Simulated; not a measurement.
AgI:
```yaml
crystal:
  lattice:
    - [0.00000, 2.99274, 2.99274]
    - [2.99274, 0.00000, 2.99274]
    - [2.99274, 2.99274, 0.00000]
  atoms:
    - { symbol: Ag, position: [0.00000, 0.00000, 0.00000] }
    - { symbol: I, position: [0.50000, 0.50000, 0.50000] }
```

x, y and z are the axes in which the lattice vectors are written.

Give the high-frequency dielectric tensor and the Born effective charge tensors of the independent atoms from DFPT, PBEsol (plane waves, PAW).


ε∞:
```
8.28  0.00  0.00
0.00  8.28  0.00
0.00  0.00  8.28
```
Z* of atom 1 (Ag), rows: field, columns: displacement, in e:
```
1.65  0.00  0.00
0.00  1.65  0.00
0.00  0.00  1.65
```
Z* of atom 2 (I), rows: field, columns: displacement, in e:
```
-1.65   0.00   0.00
 0.00  -1.65   0.00
 0.00   0.00  -1.65
```

Space group Fm-3m (rock salt). This is a known high-pressure phase of the composition, computed here at zero pressure and temperature. The cell was relaxed with PBEsol under the symmetry of its start; whether a distortion lowers the energy is not shown. No spin polarisation was allowed. Spin–orbit coupling is left out wherever it is not named.

Potentials: the earlier of the program's two PAW sets. The files were generated under PBE; for other functionals the program regenerates the frozen cores, and for LDA and PBEsol the local potential too.
